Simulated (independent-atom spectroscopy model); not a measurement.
X-ray reflectivity of GaAs / SrTiO₃ / ZnO / GaN

Simulated: specular X-ray reflectivity by Parratt recursion with Névot-Croce roughness and Henke factors; no beam divergence or background; θ is the grazing angle of incidence, not 2θ. Photon energy 8047.8 eV; layers from the top.

```csv
layer,density (g/cm³),thickness (nm),roughness of its top (nm)
GaAs,4.53,11.5,0.71
SrTiO₃,4.79,7.56,0.75
ZnO,5.45,36.2,0.44
GaN,6.15,substrate,0.33
```

(θ (°), log₁₀ R): (0.070, -0.01), (0.090, -0.01), (0.110, -0.01), (0.130, -0.01), (0.150, -0.02), (0.170, -0.02), (0.190, -0.02), (0.210, -0.03), (0.230, -0.04), (0.250, -0.05), (0.270, -0.06), (0.290, -0.11), (0.310, -0.31), (0.330, -0.90), (0.350, -0.93), (0.370, -1.53), (0.390, -1.31), (0.410, -1.72), (0.430, -1.84), (0.450, -1.76), (0.470, -2.05), (0.490, -1.92), (0.510, -1.87), (0.530, -2.11), (0.550, -2.22), (0.570, -2.20), (0.590, -2.47), (0.610, -2.91), (0.630, -2.83), (0.650, -2.91), (0.670, -3.19), (0.690, -2.92), (0.710, -2.76), (0.730, -2.89), (0.750, -3.00), (0.770, -2.89), (0.790, -2.94), (0.810, -3.22), (0.830, -3.39), (0.850, -3.27)

The reflectivity stays below one half from 0.31° on. Away from its ends the grid shows 7 minima deeper than 0.02 in log₁₀ R, and log₁₀ R is -3.3 at 0.85°. Above the critical angle this step would barely resolve the fastest fringes.
